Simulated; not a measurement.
HgSe:
```cif
data_Hg4Se4
_chemical_formula_sum 'Se4 Hg4'
_space_group_name_H-M_alt 'F-43m'
_space_group_IT_number 216
_space_group_name_Hall 'F -4 2 3'
_cell_length_a 6.26000
_cell_length_b 6.26000
_cell_length_c 6.26000
_cell_angle_alpha 90.000
_cell_angle_beta 90.000
_cell_angle_gamma 90.000
loop_
_atom_site_label
_atom_site_type_symbol
_atom_site_symmetry_multiplicity
_atom_site_Wyckoff_symbol
_atom_site_fract_x
_atom_site_fract_y
_atom_site_fract_z
_atom_site_occupancy
Se1 Se 4 c 0.25000 0.25000 0.25000 1
Hg1 Hg 4 a 0.00000 0.00000 0.00000 1
```
(The calculation used a cell of 2 atoms; values per cell refer to that cell.)

Relaxed with PBE.

Task: Decompose the optical modes at the zone centre into irreducible representations, and say which are infrared and Raman allowed.

Result: Point group -43m: Γ_opt = T2. Infrared: T2. Raman: T2.

Task: Assign frequencies (DFPT, plane-wave PAW PBE).

Result: T2 110 cm⁻¹.

The PBE relaxation kept the symmetry of its start; phonons on a q-mesh show no instability. As this level gives no gap, phonon frequencies hold no LO–TO term and depend on the k-mesh and smearing (Fermi–Dirac, 0.1 eV here). Spin–orbit coupling is left out wherever it is not named.

Potentials: the later of the program's two PAW sets.
